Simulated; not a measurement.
With DFT-PBEsol with PAW potentials, GaCo in the CsCl type structure (Pm-3m) relaxes to a = 2.840 Å. Its formation energy from the elements is -0.33 eV/atom, with no fitted shifts.

Electronic character: metallic (no gap). Gap from PBEsol with spin–orbit coupling: none (metallic). The magnetic state found is non-magnetic (starting moments vanished).

The bulk modulus is 2000 kbar. The relaxed-ion elastic constants in GPa are C11 = 248, C12 = 177, C44 = 123. The elastic constants imply a Debye temperature near 419 K. The highest mode at Γ lies at 244 cm⁻¹.

Symmetry was held in the PBEsol relaxation; of distortions, only those at the zone centre were tested. The workflow began spin-polarised and lost its moments. As this level gives no gap, shear constants depend on the k-mesh and smearing (Fermi–Dirac, 0.1 eV here). As this level gives no gap, phonon frequencies hold no LO–TO term and depend on the k-mesh and smearing (Fermi–Dirac, 0.1 eV here). The references are the lowest solids computed at this level, not always the standard phases. Spin–orbit coupling is left out wherever it is not named.

Potentials: the later of the program's two PAW sets.
